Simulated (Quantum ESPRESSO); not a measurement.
## Ti4NO6F (a curve over strain)

Simulated, not a measurement. The program is pw.x of Quantum ESPRESSO 7.5 (plane-wave density functional theory). The cell is made up: 12 atoms on a fluorite lattice, with randomly drawn elements, strain and displacements, not relaxed. PseudoDojo standard norm-conserving files (v0.5 for PBE, v0.4.1 for LDA and PBEsol) set the functional; there is no spin polarisation, spin-orbit coupling or dispersion term, and the masses in the input are unused placeholders.

Seven runs add a strain to one cell (shear xy, as the tensor component); the atoms follow the cell and are not relaxed. Stress in the table is positive in tension.

Input of the run at +0.0011:

```
&control calculation='scf', pseudo_dir='./dojo.nc.sr.pbe.v0_5.standard.upf', outdir='./o', disk_io='low', tprnfor=.true., tstress=.true. /
&system ibrav=0, nat=12, ntyp=4, nbnd=54, ecutwfc=84.00895049, nosym=.true., tot_charge=0,
 occupations='smearing', smearing='fd', degauss=0.0018374661
/
&electrons conv_thr=7.350e-09, electron_maxstep=60, /
ATOMIC_SPECIES
F 1.0 F.upf
N 1.0 N.upf
O 1.0 O.upf
Ti 1.0 Ti.upf
CELL_PARAMETERS angstrom
4.7871 -0.0056 -0.0068
-0.0057 4.762 0.0249
-0.0068 0.0249 4.8098
ATOMIC_POSITIONS angstrom
Ti 0.0034 0.0095 0.0014
Ti -0.0058 2.4386 2.4174
Ti 2.3282 0.0099 2.3443
Ti 2.3629 2.3383 -0.0337
N 1.2374 1.2101 1.2283
O 1.1544 1.2205 3.5997
O 1.2117 3.6407 1.2245
O 1.2494 3.5594 3.6691
O 3.6516 1.1358 1.2189
O 3.6633 1.2224 3.6034
F 3.5419 3.5602 1.1399
O 3.5479 3.6033 3.6221
K_POINTS automatic
5 5 5 1 1 1
```

```
added strain  free energy less that of the input shown (eV)  stress xx (GPa)  stress yy (GPa)  stress zz (GPa)  stress xy (GPa)  pressure (GPa)  next band up at Gamma (eV)  iterations
     -0.0183                                         0.0506           -12.93           -14.84            -9.33            -2.83           12.37                       0.738          24
     -0.0159                                         0.0406           -12.83           -14.74            -9.23            -2.56           12.26                       0.736          22
     -0.0134                                         0.0319           -12.75           -14.66            -9.14            -2.28           12.19                       0.734          21
     +0.0011                                         0.0000           -12.49           -14.38            -8.86            -0.73           11.91                       0.723          21
     +0.0133                                         0.0005           -12.59           -14.46            -8.99             0.58           12.01                       0.719          22
     +0.0196                                         0.0103           -12.76           -14.62            -9.19             1.27           12.19                       0.720          21
     +0.0236                                         0.0208           -12.92           -14.77            -9.37             1.72           12.35                       0.720          20
```

A cubic fit gives a slope of stress xy against the added strain of 106 GPa at zero added strain, with the atoms clamped. Across the table the free energy follows the integral of the stress to within 0.6 meV. A rerun of one of the cells at a cutoff of 1437 eV and k mesh 7 x 7 x 7 moved values by no more than 0.002 eV in energy, 0.06 GPa in stress and 0.006 eV/Å in force. The band column is the level of band 49 at Gamma less that of band 48, whose number is half the electron count, rounded up; it comes from a band step after each run.